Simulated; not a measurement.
Clean, relaxed (111) surface of HfB, space group Fm-3m (No. 225) (top face towards +c; atoms held fixed, by place in the list: 1, 2, 3):

```yaml
crystal:
  lattice:
    - [3.41801, 0.00000, 0.00000]
    - [-1.70901, 2.96008, 0.00000]
    - [0.00000, 0.00000, 23.97698]
  atoms:
    - { symbol: Hf, position: [0.33333, 0.66667, 0.35451] }
    - { symbol: B, position: [0.66667, 0.33333, 0.41270] }
    - { symbol: Hf, position: [0.00000, 0.00000, 0.47090] }
    - { symbol: B, position: [0.33333, 0.66667, 0.53046] }
    - { symbol: Hf, position: [0.66667, 0.33333, 0.58535] }
    - { symbol: B, position: [0.00000, 0.00000, 0.63644] }
```

Computed with DFT PBE, scalar-relativistic, plane waves, PAW. Settings: cutoff 420 eV, Γ-centred mesh 9×9×1 on the computed 6-atom cell, Gaussian smearing of 0.10 eV; no spin polarisation. The cell repeats along c with a dipole correction in the vacuum.

C (atom) is put at the hollow (B-B-B) at (0.33, 0.67) site, one adsorbate per 10.1 Å², and relaxed. The adsorption energy is E(slab + adsorbate) − E(slab) − E(free adsorbate, spin-polarised where open-shell). Heights count from the highest slab atom after relaxation. Bonded neighbours lie within 1.25 times the sum of covalent radii (1.35 for H) and, on that scale, within 12 % of the closest. With the adsorbate the cell is lengthened along c to keep the vacuum.

(1) How strongly does it bind, and where does its anchoring atom end?

(2) How high does its anchoring atom sit over the highest slab atom, and what is the shortest contact with the surface?

(3) The clean face has a work function of 5.35 eV. How does the adsorbate change it?

Each end is the local minimum or symmetric point that its start leads to. The slab is only 7.0 Å thick, so the energies aren't converged with thickness.

The adsorbed runs have no spin polarisation, so weakly bound open-shell ends lie too high.

Results:

(1) -8.22 eV; at (0.33, 0.67), 3 bonded neighbours (Hf).

(2) 0.00 Å; C–B 1.97 Å.

(3) By +0.46 eV.

Wall-clock times, where recorded: PBE cell relaxation (2 atoms), 3.6 s on 4 threads of Arm Neoverse V2; PBE relaxation (4 runs, 6 to 7 atoms), 1.8 to 8.3 min each on one thread (processor not recorded); PBE single point, 2.5 min on 4 threads (processor not recorded). Launch command of the longest: `dft run input.yaml --threads 1 --pin off --max-ram 3072MiB --backend cpu --events-out ev --progress --plain --runs-dir out`. The times give a sense of scale, and aren't a controlled comparison. Some hosts were shared, so the times are rough. The program was a development build.
